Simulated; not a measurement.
OsC: frozen-core PAW against all-electron methods

```
Os C
1.0
     0.00000    2.17594    2.17594
     2.17594    0.00000    2.17594
     2.17594    2.17594    0.00000
Os C
1 1
Direct
  0.00000 0.00000 0.00000
  0.50000 0.50000 0.50000
```

Atom numbers follow the list: Os1, C2.

The cell was built from the rocksalt type and relaxed in the same program, and has space group Fm-3m; it needn't be a known or the stable phase.

No spin–orbit coupling, which matters for the heavy atoms here.

Levels of theory: DFT, PBE, PAW with the program's default frozen-core files, scalar-relativistic; DFT, PBE, all-electron PAW with datasets made for the crystal, scalar-relativistic; DFT, PBE, all-electron LAPW, scalar-relativistic.

For PAW: a Γ-centred 16×16×16 k mesh, Fermi–Dirac smearing of 0.05 eV, cutoff 420 eV, no spin polarisation. The crystal-made all-electron datasets (AE datasets) take a cutoff of 420 eV at this cell. LAPW targets a basis error of 0.25 meV/atom. The runs share mesh, smearing and spin set-up. Plane-wave (PAW) pressures include the program's estimate of the Pulay term.

Stress and pressure are positive in compression.

Levels count from the Fermi level.

| quantity | PAW | AE datasets | LAPW |
| --- | --- | --- | --- |
| pressure (GPa) | 0.00 | -0.04 | -0.05 |
| highest filled level at K (eV) | -0.256 | -0.256 | -0.256 |
| lowest empty level at K (eV) | 0.984 | 0.985 | 0.985 |
| highest filled level at W (eV) | -0.325 | -0.324 | -0.324 |
| lowest empty level at W (eV) | 0.361 | 0.360 | 0.360 |
| highest filled level at L (eV) | -0.581 | -0.579 | -0.579 |
| lowest empty level at L (eV) | 0.905 | 0.907 | 0.907 |

Cost: 3 timed runs behind this (inputs of 2 atoms) took 17 to 57 s of wall time each, on one thread (processor not recorded). The program was a development build.
